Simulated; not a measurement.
MoW:
Space group Pm-3m (No. 221); a = 3.1420 Å, b = 3.1420 Å, c = 3.1420 Å, α = 90.00°, β = 90.00°, γ = 90.00°

```csv
atom,site,symmetry,x,y,z
Mo,1a,m-3m,0.0000,0.0000,0.0000
W,1b,m-3m,0.5000,0.5000,0.5000
```

This is the PBEsol-relaxed structure.

**Question.** All from the unnamed program at the PBEsol level (PAW), unless another level is named. Estimate the highest zone-centre frequency.

**Answer.** 186 cm⁻¹.

**Question.** And the bulk modulus (Birch–Murnaghan fit)?

**Answer.** 300 GPa.

The start of the workflow was typed in or built on a structure type; neither database checked (COD, Materials Project) lists it. Whether it is the stable phase at ambient conditions was not checked. The PBEsol relaxation kept the symmetry of its start; of distortions, only those at the zone centre were tested. The run is not spin-polarised. As this level gives no gap, phonon frequencies hold no LO–TO term and depend on the k-mesh and smearing (Fermi–Dirac, 0.1 eV here). Scalar-relativistic: spin–orbit coupling is off unless named, which matters more the heavier the elements.

Potentials: the earlier of the program's two PAW sets. The files were generated under PBE; for other functionals the program regenerates the frozen cores, and for LDA and PBEsol the local potential too.
